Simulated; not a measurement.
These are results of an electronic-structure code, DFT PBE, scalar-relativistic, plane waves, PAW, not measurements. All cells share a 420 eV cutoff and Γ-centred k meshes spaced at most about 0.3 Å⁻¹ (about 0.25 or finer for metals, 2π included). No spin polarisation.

Formation energies are uncorrected and refer to the elements' standard structures at the same level.

Temperature and zero-point effects are left out. Kohn–Sham gaps at this level usually fall short of measured ones.

The competitors are the elements and 13 reference phases of this chemical system (from databases or known types, among them Co2Si, Co3Ru, Co3Si, Co4Ru, CoRu, CoSi, CoSi2, CoSi3), relaxed at the same level; other known phases may be missing.

Problem. Propose a crystal containing Co, Si and Ru that lies within 0.1 eV/atom of the hull of database phases or under it, and is metallic.

Solution. CoSi₄Ru₃, space group P4/mmm (No. 123), at -0.556 eV/atom against the elements, with no gap on its mesh. Co is surrounded by 8 Si at 2.44 Å, 2 Ru at 2.77 Å and 4 Co at 2.92 Å; Si on its first site has 4 Co at 2.44 Å, 4 Ru at 2.54 Å, 1 Si at 2.60 Å and 5 Si at 2.92–2.95 Å; Si on its second site has 8 Ru at 2.53–2.54 Å and 6 Si at 2.92–2.95 Å; around Ru on a site of symmetry 4mm lie 8 Si at 2.54 Å, 1 Co at 2.77 Å and 5 Ru at 2.92–2.95 Å; 1 more site not described.

```xyz
8
Lattice="2.9222 0.0000 0.0000 0.0000 2.9222 0.0000 0.0000 0.0000 11.4335" Properties=species:S:1:pos:R:3 pbc="T T T"
Co    0.0000    0.0000    0.0000
Si    1.4611    1.4611    1.3010
Si    1.4611    1.4611    4.2485
Si    1.4611    1.4611    7.1850
Si    1.4611    1.4611   10.1325
Ru    0.0000    0.0000    2.7697
Ru    0.0000    0.0000    5.7168
Ru    0.0000    0.0000    8.6639
```

The lowest competing mixture:

```tsv
phase	space group	source	share of atoms	ΔE_f (eV/atom)
CoSi	P2_13 (No. 198)	Materials Project	0.2500	-0.606
SiRu	P2_13 (No. 198)	Materials Project	0.7500	-0.633
```

The candidate lies 70 meV/atom above it. The candidate matches no cell in the subsets of the Crystallography Open Database and the Materials Project at hand. It is metastable at best. Checks: no imaginary mode at Γ (other wave vectors untested). Other answers may fit too; this one was computed.
